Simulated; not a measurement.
Simulated powder pattern, Cu Kα1, λ = 1.54056 Å (kinematic, ideal powder, no thermal factors, no anomalous dispersion; the 30 strongest lines at most, above 1 %, up to 2θ = 90°):

```tsv
2θ (°)	I/Imax (%)
29.15	11
33.79	100
48.54	73
57.62	6.1
60.45	25
71.08	12
78.60	2.8
81.06	33
```

The pattern belongs to a structure relaxed with r²SCAN (plane waves, PAW).

**Question.** Pick the material that matches.
A. AlNi, rock salt
B. MgSe, rock salt
C. AgW, rock salt
D. CaSe, rock salt

**Answer.** C, AgW, rock salt

**Question.** Give the lattice parameters.

**Answer.** a = 5.301 Å.

Space group Fm-3m (rock salt). The start of the workflow was typed in or built on a structure type; neither database checked (COD, Materials Project) lists it. Its standing as an ambient phase is unchecked. The r²SCAN relaxation kept the symmetry of its start. At this level the phase is mechanically unstable. The run is not spin-polarised. Its formation energy is positive at this level, so the cell may be metastable or incomplete. Scalar-relativistic: spin–orbit coupling is off unless named, which matters more the heavier the elements.

Potentials: the later of the program's two PAW sets.
